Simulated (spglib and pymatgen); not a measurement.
An unreduced description of a crystal follows.

```cif
data_N8
_chemical_formula_sum 'N8'
_space_group_name_H-M_alt 'P 1'
_space_group_IT_number 1
_cell_length_a 8.22379
_cell_length_b 10.07205
_cell_length_c 5.81510
_cell_angle_alpha 125.264
_cell_angle_beta 45.000
_cell_angle_gamma 90.000
loop_
_space_group_symop_operation_xyz
  'x, y, z'
loop_
_atom_site_label
_atom_site_type_symbol
_atom_site_fract_x
_atom_site_fract_y
_atom_site_fract_z
_atom_site_occupancy
N1 N 0.94316 0.74788 0.64278 1
N2 N 0.53488 0.76592 0.58714 1
N3 N 0.94316 0.85764 0.86230 1
N4 N 0.85144 0.35764 0.36230 1
N5 N 0.31536 0.87568 0.02618 1
N6 N 0.44316 0.26592 0.27058 1
N7 N 0.44316 0.37568 0.27058 1
N8 N 0.07096 0.24788 0.14278 1
```

Question: Reduce this cell to its standard setting and name the space group.

Answer: Cubic, point group 23, Pearson symbol cP8; the primitive cell holds 8 atoms. Sites, in one of the equivalent choices of origin:

Space group P2₁3 (No. 198); a = b = c = 5.815 Å, α = β = γ = 90.00°

| atom | site | symmetry | x | y | z |
|---|---|---|---|---|---|
| N | 4a | .3. | 0.0639 | 0.0639 | 0.0639 |
| N | 4a | .3. | 0.9541 | 0.9541 | 0.9541 |

The structure is the DFT-relaxed one (GGA, GGA+U or r2SCAN) of Materials Project entry mp-154. (spglib and pymatgen; tolerance 0.01 Å.)
